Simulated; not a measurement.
Input and command of a plane-wave DFT calculation:

```yaml
crystal:
  lattice:
    - [3.9429690362, 0.0, 0.0]
    - [-1.9714845181, 3.4147113517, 0.0]
    - [0.0, 0.0, 6.0217442474]
  atoms:
    - { symbol: Si, position: [0.6666666667, 0.3333333333, 0.8746386442] }
    - { symbol: Si, position: [0.3333333333, 0.6666666667, 0.3746386442] }
    - { symbol: Ge, position: [0.6666666667, 0.3333333333, 0.5003603558] }
    - { symbol: Ge, position: [0.3333333333, 0.6666666667, 0.0003603558] }
basis:
  ecutwfc: 420
kpoints:
  mp_grid: { grid: [12, 12, 6] }
hamiltonian:
  xc: pbe
scf:
  occupations: { method: gaussian, width: 0.03 }
output:
  forces: true
  stress: true
  eigenvalues: true
```

```bash
dft run input.yaml --threads 1 --pin off --max-ram 2560MiB --backend cpu --events-out ev --progress --plain --runs-dir out
```

Processor: AMD EPYC 9R45 96-Core Processor (Zen 5), 1 thread, on a host shared with other jobs.

**Question.** Estimate time, memory and problem size.

**Answer.** About 3.5 s on 1 thread of AMD EPYC 9R45 96-Core Processor (Zen 5), on a shared host, peak memory 0.41 GiB. It solves 22 bands at 76 k points (the mesh reduced by the symmetry that the task leaves, which can be less than the crystal's) with about 1569 plane waves, in 6 SCF iterations.
